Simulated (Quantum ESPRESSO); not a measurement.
Field gradients of N₂ from the PAW reconstruction of the field gradient on a scalar-relativistic PBE ground state (a modified build of Quantum ESPRESSO, JTH datasets), 25 Ha, k-mesh 4×4×4 through Γ:

```yaml
crystal:
  lattice:
    - [5.81510, 0.00000, 0.00000]
    - [0.00000, 5.81510, 0.00000]
    - [0.00000, 0.00000, 5.81510]
  atoms:
    - { symbol: N, position: [0.05993, 0.05993, 0.05993] }
    - { symbol: N, position: [0.44007, 0.94007, 0.55993] }
    - { symbol: N, position: [0.55993, 0.44007, 0.94007] }
    - { symbol: N, position: [0.94007, 0.55993, 0.44007] }
    - { symbol: N, position: [0.95414, 0.95414, 0.95414] }
    - { symbol: N, position: [0.54586, 0.04586, 0.45414] }
    - { symbol: N, position: [0.45414, 0.54586, 0.04586] }
    - { symbol: N, position: [0.04586, 0.45414, 0.54586] }
```
The cell was made here from a computed Materials Project entry: N1 and its equivalents moved by 0.04 Å along (-0.58, -0.58, -0.58), space group kept. The parent is N2 in P2₁3; whether this form has been observed was not checked. Stability against distortions was not tested.

Vzz is the sum of three terms, each taken along its main axis: the smooth valence density, the ions (nucleus and frozen core) with the augmentation charges of all other spheres, and the all-electron minus smooth density in the atom's own sphere. The split hangs on the datasets.  Cores are frozen. Against all-electron runs on small test molecules, this scheme's |Vzz| missed by under 1 % on N.

| site | smooth valence density | ions and other spheres | own sphere | Vzz (a.u.) |
|---|---|---|---|---|
| N1 (atoms 1, 2, 3, 4) | -1.613 | 1.177 | ___ | ___ |
| N2 (atoms 5, 6, 7, 8) | -1.613 | 1.175 | ___ | ___ |

### Question
Complete the blanks.

### Answer

- N1 (atoms 1, 2, 3, 4), own sphere: -0.829
- N1 (atoms 1, 2, 3, 4), Vzz (a.u.): -1.266
- N2 (atoms 5, 6, 7, 8), own sphere: -0.830
- N2 (atoms 5, 6, 7, 8), Vzz (a.u.): -1.268
